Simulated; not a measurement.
A run. Input:

Input:
```yaml
crystal:
  lattice:
    - [3.9405316331, 0.0, 0.0]
    - [-1.9702658165, 3.4126004986, 0.0]
    - [0.0, 0.0, 6.188007451]
  atoms:
    - { symbol: La, position: [0.6666666667, 0.3333333333, 0.7526296394] }
    - { symbol: La, position: [0.3333333333, 0.6666666667, 0.2473703606] }
    - { symbol: O, position: [0.6666666667, 0.3333333333, 0.3546921134] }
    - { symbol: O, position: [0.3333333333, 0.6666666667, 0.6453078866] }
    - { symbol: O, position: [0.0, 0.0, 0.0] }
kpoints:
  mp_grid: { grid: [8, 8, 5] }
  band_path:
    path:
      - [[0.0, 0.0, 0.0], [0.5, 0.0, 0.0], [0.3333333333, 0.3333333333, 0.0], [0.0, 0.0, 0.0], [0.0, 0.0, 0.5], [0.5, 0.0, 0.5], [0.3333333333, 0.3333333333, 0.5], [0.0, 0.0, 0.5]]  # Γ-M-K-Γ-A-L-H-A
      - [[0.5, 0.0, 0.5], [0.5, 0.0, 0.0]]  # L-M
      - [[0.3333333333, 0.3333333333, 0.5], [0.3333333333, 0.3333333333, 0.0]]  # H-K
      - [VBM, CBM]
    npoints: 12
basis: { xc_grid: 2 }
hamiltonian:
  xc: pbe
  pseudopotentials: { paw: { folder: ./paw }, kind: paw }
scf:
  n_extra_bands: 10
  convergence: { dr2_threshold: 0.0000000001 }
  occupations: { method: fixed }
checkpoint: { write: static.run }
output:
  forces: true
  stress: true
  eigenvalues: true
  cutoff_correction: 700 eV
  dos:
    e_range: [-15.0, 12.0]
    de: 0.05
    nscf_kmesh: { grid: [12, 12, 7] }
    projected: { site_lists: { cell: [La, O] } }
```

Output (shortened):

```
La: projections on atomic orbitals take those of the free atom [Kr 4d10] 4f0 5s2 5p6 5d1 6s2, of charge +0.00 (hamiltonian.pseudopotentials.projection_atoms) …
Pseudopotential: La, paw, valence charge 11
Pseudopotential: O, paw, valence charge 6
Functional definition: PBE
Crystal: 5 atoms, lattice volume = 83.213 Å³
Basis set: ecut = 420 eV, 1665 PW (Γ), exchange–correlation on 54×54×90 points (8 copies of the dense FFT grid, shifted against one another)
Bands: 30, of which v1, the nominal top of the filled ones, is band 20 counted from 1 (19 counted from 0)
Symmetry: 12 space group operations
Space group: P-3m1 (ITA 164), of the structure as read, at distance tolerance 4.4e-5 Å
k-points: 40 of 320
SCF iter   1: F=—  HF=-14212.872528 eV  |F-HF|=—  |Δ(HF+E_count)|=         —  Δρ=6.19e-2  dr2=3.02e0  ethr=3.10e-3  ⟨swp⟩=3.7  Hψ=4269  notcnv=0  defer=198
preconditioner: auto → Resta (q_TF=auto, 2.415 Å⁻¹)
SCF iter   2: F=—  HF=-14212.559533 eV  |F-HF|=—  |Δ(HF+E_count)|=   3.13e-1  Δρ=3.20e-2  dr2=1.06e0  ethr=3.10e-3  ⟨swp⟩=3.8  Hψ=2594  notcnv=0  defer=243
SCF iter   3: F=—  HF=-14212.471406 eV  |F-HF|=—  |Δ(HF+E_count)|=   8.81e-2  Δρ=1.66e-2  dr2=2.85e-1  ethr=2.65e-3  ⟨swp⟩=2.1  Hψ=1649  notcnv=0  defer=264
SCF iter   4: F=—  HF=-14212.490984 eV  |F-HF|=—  |Δ(HF+E_count)|=   1.96e-2  Δρ=7.18e-3  dr2=4.82e-2  ethr=7.13e-4  ⟨swp⟩=3.6  Hψ=2476  notcnv=0  defer=215
SCF iter   5: F=—  HF=-14212.493520 eV  |F-HF|=—  |Δ(HF+E_count)|=   2.54e-3  Δρ=3.34e-3  dr2=1.02e-2  ethr=1.21e-4  ⟨swp⟩=3.2  Hψ=1584  notcnv=0  defer=316
SCF iter   6: F=—  HF=-14212.495466 eV  |F-HF|=—  |Δ(HF+E_count)|=   1.95e-3  Δρ=9.98e-4  dr2=9.01e-4  ethr=2.56e-5  ⟨swp⟩=2.9  Hψ=1501  notcnv=0  defer=316
SCF iter   7: F=—  HF=-14212.497169 eV  |F-HF|=—  |Δ(HF+E_count)|=   1.70e-3  Δρ=2.07e-4  dr2=4.30e-5  ethr=2.25e-6  ⟨swp⟩=3.5  Hψ=1880  notcnv=0  defer=317
SCF iter   8: F=—  HF=-14212.497237 eV  |F-HF|=—  |Δ(HF+E_count)|=   6.78e-5  Δρ=5.46e-5  dr2=2.73e-6  ethr=1.07e-7  ⟨swp⟩=2.0  Hψ=1881  notcnv=0  defer=315
SCF iter  12: F=-14212.497239 eV  HF=-14212.497239 eV  |F-HF|=0.00e0  |Δ(HF+E_count)|=  4.69e-10  Δρ=1.22e-7  dr2=1.16e-11  ethr=1.00e-12  ⟨swp⟩=14.6  Hψ=8286  notcnv=0
SCF 1 converged in 12 iterations: F = -14212.497239 eV  dr2 = 1.16e-11
NSCF: frozen V_eff on 34 k-points
NSCF: frozen V_eff on 34 k-points
NSCF: frozen V_eff on 34 k-points
NSCF: frozen V_eff on 34 k-points
NSCF: frozen V_eff on 34 k-points
NSCF: frozen V_eff on 16 k-points
NSCF: frozen V_eff on 19 k-points
NSCF: frozen V_eff on 24 k-points
NSCF: frozen V_eff on 24 k-points
NSCF: frozen V_eff on 17 k-points
NSCF: frozen V_eff on 10 k-points
NSCF: frozen V_eff on 7 k-points
NSCF: frozen V_eff on 124 k-points
NSCF: frozen V_eff on 112 k-points
SCF converged after 12 iterations
Free energy (F): -14212.497239 eV
Harris-Foulkes:  -14212.497239 eV  (|F-HF|=0.00e0)
Internal energy: -14212.497239 eV  (E = F + TS)
E sigma→0 (E₀):  -14212.497239 eV
Estimated correction to a cutoff of 700 eV: -0.010572 eV
Fermi energy:    9.370502 eV
--- Per-component energies (eV) ---
  E_band       = -18.640388
  E_kinetic    = 879.876028
  E_local      = -1516.177595  (includes V_loc(G=0)·N_el)
  E_nonlocal   = 331.260694
  E_hartree    = 565.192873
  E_xc         = -503.916631
  E_vxc        = -568.401430  (∫ρ·V_xc dr)
  E_paw        = -11320.966856  (= ΣΔE_a)
  E_vpaw       = -275.586001  (= ΣTr[D̂ρ^β])
  E_aug_tail   = 0.002256  (compensation charges beyond the density's cutoff)
  E_ewald      = -2647.768008
  E_smearing   =  0.000000  (= −TS)
  E_closure    = 0.000000  (closes the sum)
  Σ components = -14212.497239   (vs F -14212.497239, Δ=0.00e0)
  [band-id]    e_kinetic+e_local+e_nonlocal+2·e_hartree+e_vxc+e_vpaw+e_augmentation_tail = -18.640302   (vs E_band -18.640388, Δ=8.61e-5)
--- Forces (eV/Å), atoms counted from 1 ---
  atom   1  La     0.00000000     0.00000000    -0.00025033
  atom   2  La     0.00000000     0.00000000     0.00025033
  atom   3  O      0.00000000     0.00000000    -0.00015149
  atom   4  O      0.00000000     0.00000000     0.00015149
  atom   5  O      0.00000000     0.00000000     0.00000000
  max |Σ_I F_I| component: 3.70e-17 eV/Å
--- Stress (GPa, compression-positive) ---
        0.001927       0.000000       0.000000
        0.000000       0.001927       0.000000
        0.000000       0.000000       0.005598
  P = ⅓ Tr σ = 0.0032 GPa (0.032 kbar)
--- Band table (eV; the first three rows and the last of 40) ---
  k-point 0: bands = ["-20.4520", "-20.2327", "-7.4701", "-6.2520", "-5.7884", "-3.9052", "-3.9052", "-3.6920", "-3.6920", "-3.6104", "-2.8480", "7.0926", "7.0926", "7.2331", "7.2331", "7.3284", "7.7866", "9.0552", "9.0552", "9.3090", "13.6302", "13.9903", …
  k-point 1: bands = ["-20.4322", "-20.2538", "-7.4154", "-6.2491", "-5.8963", "-3.8877", "-3.8877", "-3.7101", "-3.7101", "-3.5285", "-2.8627", "6.9200", "6.9200", "7.0908", "7.3987", "7.3987", "8.0463", "9.0822", "9.0822", "9.1118", "13.7265", "14.0253", …
  k-point 2: bands = ["-20.3811", "-20.3072", "-7.3109", "-6.2624", "-6.0590", "-3.8469", "-3.8469", "-3.7518", "-3.7518", "-3.3988", "-2.8936", "6.7823", "6.7823", "6.8834", "7.5214", "7.5214", "8.3479", "8.7464", "9.1315", "9.1315", "13.9299", "14.0768", …
  k-point 39: bands = ["-20.2079", "-20.1974", "-7.8831", "-7.7942", "-6.1954", "-4.4267", "-4.0231", "-3.9510", "-3.5549", "-2.4743", "-2.3166", "6.9905", "7.3756", "7.7357", "7.9778", "8.1980", "8.7937", "8.9076", "9.2176", "9.2328", "13.6090", "14.0405", …
```

Cost: very roughly 60 core-seconds on shared cores.

Symmetry was held in the PBE relaxation. Scalar-relativistic: spin–orbit coupling is off unless named, which matters more the heavier the elements.

Potentials: the earlier of the program's two PAW sets.

The program is a plane-wave DFT code.
